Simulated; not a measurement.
Formation energies at 0 K from DFT-r²SCAN with PAW potentials, against the elements in the same set-up, with no fitted corrections:

```tsv
phase	ΔH_f (eV/atom)
TiSi2, Cmcm (Si on 4c, Si on 4c, Ti on 4c)	-0.547
TiSi, Pnma (Ti on 4c, Si on 4c)	-0.796
Ti5Si3, P6_3/mcm (Ti on 4d, Ti on 6g, Si on 6g)	-0.803
Ti5Si4, P4_12_12 (Pearson symbol tP36)	-0.819
```

Q: Is Ti5Si4, P4_12_12 (Pearson symbol tP36) stable against these phases and the elements?

A: The lowest competing mixture is 0.56 TiSi + 0.44 Ti5Si3 (fractions of atoms) at -0.799 eV/atom, so it lies 20 meV/atom below it and is stable within this set. The full set behind this holds at least three quarters of the ordered compounds of these elements in the selection from the Crystallography Open Database that was checked; others could change the result.

TiSi2 in Cmcm is the C49 form, known as metastable; the usual ambient form, C54 (Fddd), is not in the table. Standing as an ambient phase not checked: Ti5Si4, P4_12_12 (Pearson symbol tP36); TiSi, Pnma (Ti on 4c, Si on 4c); Ti5Si3, P6_3/mcm (Ti on 4d, Ti on 6g, Si on 6g). All cells were relaxed under the symmetry of their starts (and spin orders); stability against distortions was not tested throughout. Rows with no word on spin ran without spin polarisation.

Potentials: the later of the program's two PAW sets.

Formation energies count from the lowest solids of the elements computed at the same level, not from gases.
